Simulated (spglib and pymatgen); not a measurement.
YBrO in P4/nmm

Space group P4/nmm, origin choice 1 (No. 129); a = b = 3.8409 Å, c = 8.6432 Å, α = β = γ = 90.00°

| atom | site | symmetry | x | y | z |
|---|---|---|---|---|---|
| Y | 2c | 4mm | 0.0000 | 0.5000 | 0.1302 |
| Br | 2c | 4mm | 0.5000 | 0.0000 | 0.3212 |
| O | 2a | -4m2 | 0.0000 | 0.0000 | 0.0000 |

Decompose the zone-centre vibrations into irreducible representations and say which are IR or Raman active.

Point group 4/mmm, 6 atoms in the primitive cell, 18 modes. Γ = 2A1g + B1g + 3Eg + 3A2u + 3Eu. Acoustic: A2u + Eu. IR active: 2A2u + 2Eu. Raman active: 2A1g + B1g + 3Eg. Silent: none. (Labels as in phonopy's character tables, standard setting.)

Structure: Materials Project mp-768906, relaxed with DFT. By spglib and pymatgen, symprec 0.01 Å.
